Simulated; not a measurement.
With DFT-PBEsol with PAW potentials, CaO in the tetragonal phase (P4/nmm; Ca on 2c, O on 2a) relaxes to a = 4.149 Å, c = 3.207 Å. Against the elements it lies at -2.65 eV/atom, with no fitted shifts.

It is gapped at this level: 3.28 eV (indirect). The valence maximum lies on the M–Γ line, 59 % of the way from M and the conduction minimum at Γ. HSE06 on the same cell gives 4.80 eV. Electrons at the band edge weigh 0.44 mₑ (isotropic).

The bulk modulus is 31.0 GPa. Perturbation theory gives ε∞ = 4.33 (xx = yy), 3.71 (zz). Letting the ions move raises it to ε0 = 14.5 (xx = yy), 10.9 (zz). Born charges are Ca +2.35, O -2.35 e. The phonon dispersion is unstable, down to 162i cm⁻¹. Without the LO–TO term the highest mode at Γ lies at 13.00 THz.

The start of the workflow was typed in or built on a structure type; neither database checked (COD, Materials Project) lists it. It is not the phase usual at ambient conditions (space group No. 225). The cell was relaxed with PBEsol under the symmetry of its start. The volume moved by -18 % from the start of the relaxation. The references are the lowest solids computed at this level, not always the standard phases (solids in place of the gases).

Potentials: the earlier of the program's two PAW sets. The files were generated under PBE; for other functionals the program regenerates the frozen cores, and for LDA and PBEsol the local potential too.
